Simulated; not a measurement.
**Bi started on a Ti site next to an O vacancy in cubic perovskite SrTiO3, 39 atoms, charge 0**

All numbers come from an electronic-structure code (PAW, plane waves, no spin–orbit coupling) at the single k point (¼, ¼, ¼) without its symmetry partners. The atoms were relaxed with PBEsol in a fixed cell; other functionals are single points on those atoms unless said otherwise. The valence top and gap of the host come from its small cell on a dense mesh, with the band extrema sought between the mesh points, lined up by the mean potential, PBEsol gap 1.85 eV, r²SCAN gap 2.29 eV.

Cell: a = 7.783 Å, b = 7.783 Å, c = 7.783 Å, α = 90.00°, β = 90.00°, γ = 90.00°.

Nearest atoms after relaxation, from the placed atom (for vacancies from the middle of the vacant sites): O at 2.13 Å, O at 2.13 Å, O at 2.14 Å, O at 2.15 Å, O at 2.35 Å, Sr at 3.33 Å, Sr at 3.35 Å, Sr at 3.37 Å.

Chemical potentials μ are those of reference phases of the elements at zero temperature by the same functional (the usual solids, diamond for C, grey Sn, and the molecules H2, N2, O2, F2, Cl2, Br2 and S8).

```csv
functional,E(defect) − E(host) − Σ nμ + q·E_VBM (eV),monopole (eV),alignment (eV),formation energy at E_F = VBM (eV),moment (μB),"wall time, shared host"
PBEsol,11.22,0.00,0.00,11.22,1.0,66 s on 8 threads of Platinum 8488C (relaxation)
r²SCAN,12.25,0.00,0.00,12.25,1.0,25 s on 8 threads of Platinum 8488C
```

r²SCAN one-electron levels near the gap (the ten most localised at most), from the host's valence top:

```
level (eV)  spin  filling  atoms sharing it  element of the atom with most weight
     -0.30    up     1.00              19.3                                spread
     -0.13  down     1.00              18.7                                spread
     -0.08  down     1.00              15.9                                spread
     -0.07    up     1.00              16.0                                spread
     -0.02  down     1.00              18.7                                spread
     -0.01    up     1.00              18.5                                spread
      0.08  down     1.00              10.4                                     O
      0.09    up     1.00              10.4                                     O
      0.30  down     1.00              11.5                                    Bi
      0.30    up     1.00              11.6                                    Bi
```

All elements are taken at their own reference at once; growth conditions shift these energies, within the limits that competing phases set.

The ideal cubic host may itself distort, and that gain is in these energies.

One k point and a cell of this size can leave errors of several tenths of an eV in such numbers.

Hardware used for the timed runs behind this: 8 threads of Intel Xeon Platinum 8488C. The machines were shared with other jobs. The program was a development build.
